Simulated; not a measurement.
K$_{2}$S (anti-fluorite, space group No. 225), the unnamed program at the r²SCAN level (PAW): ε∞ = 2.91, cell volume 101.57 Å³. Infrared-active transverse modes:

```
ω_TO (cm⁻¹)  oscillator strength S_xx (e²/amu)
-----------  ---------------------------------
169.1                                   0.1640
```

**Question.** Compute the static dielectric constant.

**Answer.** Each mode adds (4.921e7/V) S/ω²: 2.78. So ε0 = 5.69.

**Question.** What LO frequency does the Lyddane–Sachs–Teller relation give?

**Answer.** ω_LO = ω_TO √(ε0/ε∞) = 236 cm⁻¹.

Space group Fm-3m (anti-fluorite). The r²SCAN relaxation kept the symmetry of its start; of distortions, only those at the zone centre were tested.

Potentials: the later of the program's two PAW sets.
